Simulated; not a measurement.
TaW3:
```cif
data_TaW3
_chemical_formula_sum 'W3 Ta1'
_space_group_name_H-M_alt 'P 1'
_space_group_IT_number 1
_cell_length_a 4.04225
_cell_length_b 4.04225
_cell_length_c 4.04225
_cell_angle_alpha 90.000
_cell_angle_beta 90.000
_cell_angle_gamma 90.000
loop_
_space_group_symop_operation_xyz
  'x, y, z'
loop_
_atom_site_label
_atom_site_type_symbol
_atom_site_fract_x
_atom_site_fract_y
_atom_site_fract_z
_atom_site_occupancy
W1 W 0.00000 0.50000 0.50000 1
W2 W 0.50000 0.50000 0.00000 1
W3 W 0.50000 0.00000 0.50000 1
Ta1 Ta 0.00000 0.00000 0.00000 1
```

Relaxed with PBEsol.

Problem. Decompose the optical modes at the zone centre into irreducible representations, and say which are infrared and Raman allowed.

Solution. Point group m-3m: Γ_opt = 2T1u + T2u. Infrared: T1u. Raman: none.

Problem. Assign frequencies (DFPT, PBEsol in a plane-wave PAW code).

Solution. T1u 99, T2u 105, T1u 198 cm⁻¹.

Space group Pm-3m (Cu3Au type). A made-up cell: these elements were put on the sites of a structure type; neither database checked (COD, Materials Project) lists it. Whether it is the stable phase at ambient conditions was not checked. The PBEsol relaxation kept the symmetry of its start. At this level the phase is mechanically unstable. The run is not spin-polarised. As this level gives no gap, phonon frequencies hold no LO–TO term and depend on the k-mesh and smearing (Fermi–Dirac, 0.1 eV here). Spin–orbit coupling is left out wherever it is not named.

Potentials: the earlier of the program's two PAW sets. The files were generated under PBE; for other functionals the program regenerates the frozen cores, and for LDA and PBEsol the local potential too.
